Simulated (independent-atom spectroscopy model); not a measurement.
## MgF₂: electron backscattering and penetration

Material: MgF₂, density 3.15 g/cm³ (nominal value). Monte Carlo simulation with 6000 electron tracks, free-atom Dirac elastic cross sections and the Joy-Luo stopping power; no straggling, secondaries or channelling.

Beam tilt 60° from the normal.

```
beam (keV)  backscatter coefficient  mean exit energy / beam energy  depth holding 99 % of tracks (nm)  median deposition depth (nm)  radius holding 90 % of exits (nm)
         3                     0.33                            0.67                                 96                            26                                 74
        15                     0.33                            0.68                               1500                           410                               1200
        20                     0.32                            0.68                               2500                           690                               2000
```

Run: 0.54 s of CPU time on 1 thread of Intel(R) Xeon(R) Processor @ 2.60GHz (shared host), peak memory 0.87 GiB.
